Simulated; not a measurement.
## SrGaGeH: vacancy hop by nudged elastic band

Run with:

```bash
dft run input.yaml --threads 4 --pin off --max-ram 8192MiB --backend cpu --events-out ev --progress --plain --runs-dir out
```

Input:

```yaml
crystal:
  lattice:
    - [4.29505014, 7.43924507, 0.0]
    - [-4.295052, 7.43924614, 0.0]
    - [0.0, 0.0, 5.073682]
  atoms:
    - { symbol: H, position: [0.33466349, 0.33109978, 0.90355196] }
    - { symbol: Ge, position: [0.16389819, 0.16740331, 0.43417637] }
    - { symbol: Sr, position: [-0.00116196, 0.00035829, -0.00235508] }
    - { symbol: Ga, position: [0.33382165, 0.33386878, 0.55439401] }
    - { symbol: H, position: [0.32869719, 0.83711003, 0.90681907] }
    - { symbol: Ge, position: [0.16152579, 0.66870355, 0.42610052] }
    - { symbol: Sr, position: [0.00201629, 0.4998438, -0.00483188] }
    - { symbol: Ga, position: [0.3334362, 0.83136013, 0.56190667] }
    - { symbol: H, position: [0.82827876, 0.33649865, 0.9043479] }
    - { symbol: Ge, position: [0.67090104, 0.1632181, 0.43441549] }
    - { symbol: Ga, position: [0.83808776, 0.33075081, 0.55144898] }
    - { symbol: H, position: [0.83308497, 0.83478858, 0.91016393] }
    - { symbol: Ge, position: [0.66934794, 0.66692663, 0.43706137] }
    - { symbol: Sr, position: [0.50080965, 0.49987393, -0.00133763] }
    - { symbol: Ga, position: [0.83097845, 0.83638535, 0.55985895] }
kpoints:
  mp_grid: { grid: [2, 2, 3] }
magnetization:
  spin_polarized: false
scf:
  occupations: { method: fermi_dirac, width: 0.05 }
hamiltonian:
  pseudopotentials: { kind: paw }
  xc: pbe
basis:
  ecutwfc: 420
neb:
  images: 3
  relax_end_points: true
  climbing: true
  f_tol: 0.05
  max_iterations: 40
  order_check: false
  final_atoms:
    - { symbol: H, position: [0.33466349, 0.33109978, 0.90355196] }
    - { symbol: Ge, position: [0.16389819, 0.16740331, 0.43417637] }
    - { symbol: Sr, position: [-0.00116196, 0.00035829, -0.00235508] }
    - { symbol: Ga, position: [0.33382165, 0.33386878, 0.55439401] }
    - { symbol: H, position: [0.32869719, 0.83711003, 0.90681907] }
    - { symbol: Ge, position: [0.16152579, 0.66870355, 0.42610052] }
    - { symbol: Sr, position: [0.00201629, 0.4998438, -0.00483188] }
    - { symbol: Ga, position: [0.3334362, 0.83136013, 0.56190667] }
    - { symbol: H, position: [0.82827876, 0.33649865, 0.9043479] }
    - { symbol: Ge, position: [0.67090104, 0.1632181, 0.43441549] }
    - { symbol: Ga, position: [0.83808776, 0.33075081, 0.55144898] }
    - { symbol: H, position: [0.83308497, 0.83478858, 0.91016393] }
    - { symbol: Ge, position: [0.66934794, 0.66692663, 0.43706137] }
    - { symbol: Sr, position: [0.49904358, 0.00195259, 0.00419257] }
    - { symbol: Ga, position: [0.83097845, 0.83638535, 0.55985895] }
```

Origin of the cell: a database entry, scaled a little.

The cell is 2×2×1 cells of SrGaGeH with one Sr taken out; atom 14 (Sr) hops into the empty site, 4.29 Å away before the end points are relaxed. All atoms were shaken by about 0.02 Å first.

Output (shortened):

```
Warning: neb: disabling space-group detection — the band's intermediate images generally break the endpoint symmetry, so no spatial operation reduces the k-mesh or symmetrises the density, ex […]
Pseudopotentials: kind: paw
Pseudopotential: H, paw, valence charge 1, recommended cutoff 420 eV (normal), H.paw
Pseudopotential: Ge, paw, valence charge 14, recommended cutoff 420 eV (normal), Ge.paw
Pseudopotential: Sr, paw, valence charge 10, recommended cutoff 420 eV (normal), Sr.paw
Pseudopotential: Ga, paw, valence charge 13, recommended cutoff 420 eV (normal), Ga.paw
Functional definition: PBE
  exchange = pbe_x(kappa = kappa, mu = beta*pi^2/3)
  correlation = pbe_c(beta = beta)
parallel-image band execution: 3 concurrent image workers
NEB image 0
Crystal: 15 atoms, lattice volume = 324.228 Å³
[… 12 lines left out …]
Initial density: superposition of atomic densities (neutral atoms: chi_scale 0, normalization atom), corrected by the library's trained network
Functional: x = pbe(κ = 0.804, μ = 0.219515), c = pbe(β = 0.066725)
SCF iter   1: F=—  HF=-43011.537231 eV  Δρ=2.80e-3  dr2=6.07e-2  defer=17
SCF iter   2: F=—  HF=-43011.526157 eV  Δρ=1.64e-3  dr2=1.51e-2  defer=63
SCF iter   3: F=—  HF=-43011.525422 eV  Δρ=1.34e-3  dr2=6.48e-3  defer=63
[… 5 lines left out …]
SCF iter   9: F=—  HF=-43011.521776 eV  Δρ=1.20e-5  dr2=6.71e-7  defer=63
SCF iter  10: F=—  HF=-43011.521776 eV  Δρ=6.02e-6  dr2=1.84e-7  defer=63
SCF iter  11: F=-43011.521776 eV  HF=-43011.521776 eV  Δρ=2.98e-6  dr2=4.37e-8
NEB iter   1: max|band force component| = 1.082e1 eV/Å  barrier→ = 7.4977 eV  barrier← = 7.4978 eV  Δτ_max = 0.1999 Å  (58 SCF iters)
NEB iter   2: max|band force component| = 4.271e0 eV/Å  barrier→ = 3.7107 eV  barrier← = 3.7108 eV  Δτ_max = 0.1967 Å  (33 SCF iters)
NEB iter   3: max|band force component| = 2.083e0 eV/Å  barrier→ = 2.7069 eV  barrier← = 2.7070 eV  Δτ_max = 0.2000 Å  (29 SCF iters)
NEB iter   4: max|band force component| = 9.128e-1 eV/Å  barrier→ = 2.3302 eV  barrier← = 2.3302 eV  Δτ_max = 0.1321 Å  (29 SCF iters)
NEB iter   5: max|band force component| = 2.000e-1 eV/Å  barrier→ = 2.1878 eV  barrier← = 2.1878 eV  CI = image 2  Δτ_max = 0.0920 Å  (25 SCF iters)
NEB iter   6: max|band force component| = 1.239e-1 eV/Å  barrier→ = 2.1625 eV  barrier← = 2.1625 eV  CI = image 2  Δτ_max = 0.0333 Å  (25 SCF iters)
NEB iter   7: max|band force component| = 8.638e-2 eV/Å  barrier→ = 2.1533 eV  barrier← = 2.1533 eV  CI = image 2  Δτ_max = 0.0879 Å  (22 SCF iters)
NEB iter   8: max|band force component| = 9.836e-2 eV/Å  barrier→ = 2.1419 eV  barrier← = 2.1419 eV  CI = image 2  Δτ_max = 0.0439 Å  (24 SCF iters)
NEB iter   9: max|band force component| = 9.228e-2 eV/Å  barrier→ = 2.1345 eV  barrier← = 2.1345 eV  CI = image 2  Δτ_max = 0.0438 Å  (21 SCF iters)
NEB iter  10: max|band force component| = 9.160e-2 eV/Å  barrier→ = 2.1269 eV  barrier← = 2.1270 eV  CI = image 2  Δτ_max = 0.0878 Å  (21 SCF iters)
[… 3 lines left out …]
NEB iter  14: max|band force component| = 8.837e-2 eV/Å  barrier→ = 2.0641 eV  barrier← = 2.0641 eV  CI = image 2  Δτ_max = 0.0441 Å  (22 SCF iters)
NEB iter  15: max|band force component| = 8.970e-2 eV/Å  barrier→ = 2.0543 eV  barrier← = 2.0543 eV  CI = image 2  Δτ_max = 0.0440 Å  (22 SCF iters)
NEB iter  16: max|band force component| = 1.005e-1 eV/Å  barrier→ = 2.0431 eV  barrier← = 2.0431 eV  CI = image 2  Δτ_max = 0.0439 Å  (21 SCF iters)
NEB iter  17: max|band force component| = 1.019e-1 eV/Å  barrier→ = 2.0312 eV  barrier← = 2.0312 eV  CI = image 2  Δτ_max = 0.0882 Å  (21 SCF iters)
NEB iter  18: max|band force component| = 1.170e-1 eV/Å  barrier→ = 2.0059 eV  barrier← = 2.0059 eV  CI = image 2  Δτ_max = 0.0883 Å  (24 SCF iters)
NEB iter  19: max|band force component| = 1.314e-1 eV/Å  barrier→ = 1.9802 eV  barrier← = 1.9802 eV  CI = image 2  Δτ_max = 0.1777 Å  (24 SCF iters)
NEB iter  20: max|band force component| = 1.522e-1 eV/Å  barrier→ = 1.9366 eV  barrier← = 1.9367 eV  CI = image 2  Δτ_max = 0.1766 Å  (25 SCF iters)
NEB iter  21: max|band force component| = 1.219e-1 eV/Å  barrier→ = 1.9105 eV  barrier← = 1.9105 eV  CI = image 2  Δτ_max = 0.0820 Å  (23 SCF iters)
NEB iter  22: max|band force component| = 1.333e-1 eV/Å  barrier→ = 1.8949 eV  barrier← = 1.8950 eV  CI = image 2  Δτ_max = 0.0421 Å  (23 SCF iters)
NEB iter  23: max|band force component| = 4.964e-2 eV/Å  barrier→ = 1.8905 eV  barrier← = 1.8905 eV  CI = image 2  Δτ_max = 0.0000 Å  (19 SCF iters)
--- NEB band (5 images, 23 band iterations, 587 SCF iterations, 90 more in tests of the images' electronic states and relaxations of end points) ---
  forward barrier  = 1.890458 eV
  backward barrier = 1.890482 eV
  lagrangian_above_aufbau_ev (what the smearing adds, to first order; not taken off the barriers): saddle image -0.014328 eV, end points -0.057603 and -0.057651 eV
  climbing image's point = of an order that was not read
  energies are F+E_penalty+E_count in eV, relative to image 0
  image     s (Å)  Δ vs image 0  max|band force component| (eV/Å)
      0    0.0000      0.000000                                 —
      1    1.7027      0.364142                          2.103e-2
  *   2    3.4054      1.890458                          4.964e-2
      3    5.2821      0.445999                          2.517e-2
      4    7.1588     -0.000023                                 —
```

The converged band:

```csv
image,path over all atoms (Å),ΔF (eV),Sr x,y,z (Å)
0,0.00,0.000,-0.02,7.43,0.01
1,1.70,0.364,0.33,7.06,0.07
2,3.41,1.890,1.04,5.65,0.08
3,5.28,0.446,1.78,4.12,0.06
4,7.16,0.000,2.13,3.71,0.01
```

Relaxed start, forces in eV/Å:

```xyz
15
Lattice="4.295 7.439 0.000 -4.295 7.439 0.000 0.000 0.000 5.074" Properties=species:S:1:pos:R:3:forces:R:3 pbc="T T T" image=0
H    -0.078    5.003    4.549    0.003   -0.002   -0.002
Ge   -0.014    2.473    2.149    0.001    0.001   -0.002
Sr    0.010   -0.007    0.005    0.005   -0.003    0.002
Ga    0.065    4.921    2.865   -0.005    0.003    0.001
H    -2.150    8.592    4.549    0.000    0.003   -0.002
Ge   -2.150    6.199    2.186    0.000    0.000   -0.006
Sr   -2.150    3.734    0.005    0.000    0.006    0.002
Ga   -2.150    8.757    2.865    0.000   -0.006    0.001
H     2.145    8.679    4.665    0.000    0.000    0.005
Ge    2.145    6.213    2.149    0.000   -0.001   -0.002
Ga    2.145    8.679    2.884    0.000    0.000    0.005
H     0.072   12.442    4.549   -0.003   -0.002   -0.002
Ge    0.009    9.912    2.149   -0.001    0.001   -0.002
Sr   -0.016    7.432    0.005   -0.005   -0.003    0.002
Ga   -0.070   12.360    2.865    0.005    0.003    0.001
```

Highest image (2), forces in eV/Å:

```xyz
15
Lattice="4.295 7.439 0.000 -4.295 7.439 0.000 0.000 0.000 5.074" Properties=species:S:1:pos:R:3:forces:R:3 pbc="T T T" image=2
H    -1.017    5.176    4.189    0.008   -0.027    0.022
Ge   -0.029    2.385    2.279   -0.003    0.010    0.012
Sr    0.025    0.196   -0.006    0.016   -0.001   -0.002
Ga   -0.361    4.793    2.667    0.014    0.010   -0.027
H    -2.027    7.834    4.200   -0.014    0.024    0.009
Ge   -2.023    6.350    1.604    0.007    0.004    0.020
Sr   -2.421    3.452    0.279    0.003    0.023   -0.002
Ga   -2.094    8.716    2.775    0.008   -0.033   -0.021
H     2.182    8.615    4.792   -0.016   -0.021    0.042
Ge    2.404    6.267    2.534   -0.003    0.017   -0.048
Ga    2.063    8.663    3.056   -0.024   -0.013   -0.020
H     0.936   12.918    4.348   -0.011   -0.012    0.025
Ge   -0.018   10.021    2.813    0.023    0.012   -0.016
Sr    1.037    5.651    0.076   -0.013    0.023    0.015
Ga    0.219   12.493    2.844    0.005   -0.016   -0.008
```

Relaxed end, forces in eV/Å:

```xyz
15
Lattice="4.295 7.439 0.000 -4.295 7.439 0.000 0.000 0.000 5.074" Properties=species:S:1:pos:R:3:forces:R:3 pbc="T T T" image=4
H    -0.004    4.883    4.550    0.000   -0.003    0.000
Ge   -0.004    2.479    2.189    0.001    0.003    0.000
Sr   -0.004    0.019    0.008    0.001   -0.004   -0.002
Ga   -0.004    5.035    2.865   -0.001    0.005    0.000
H    -2.217    8.718    4.551   -0.004    0.001    0.000
Ge   -2.163    6.193    2.149   -0.001    0.001    0.001
Sr   -2.136    3.712    0.008    0.001   -0.003   -0.002
Ga   -2.085    8.641    2.866    0.002   -0.001    0.002
H     2.209    8.718    4.552    0.003    0.001   -0.002
Ge    2.155    6.192    2.149    0.002    0.002    0.001
Ga    2.077    8.641    2.867   -0.003   -0.002    0.001
H    -0.004   12.399    4.668    0.000    0.000   -0.002
Ge   -0.004    9.931    2.148   -0.001    0.003    0.001
Sr    2.128    3.712    0.009    0.001   -0.003   -0.002
Ga   -0.004   12.398    2.887   -0.001    0.002    0.003
```

Barrier of this path: 1.89 eV forwards, 1.89 eV backwards, after 23 band iterations.

Caveats: the k mesh is coarse if the cell is a metal; a small cell with a neutral vacancy and no spin, whose shape can make like sites unlike; the cell is held at a rescaled volume, and strain moves barriers; the hop was drawn among near neighbours and need not be the easiest path; few images and a loose tolerance, and neither the top nor the ends were tested for their order.

Time: 8.1 min on 4 threads of Arm Neoverse V2 (shared host), peak memory 1.6 GiB, from the program's own first density.
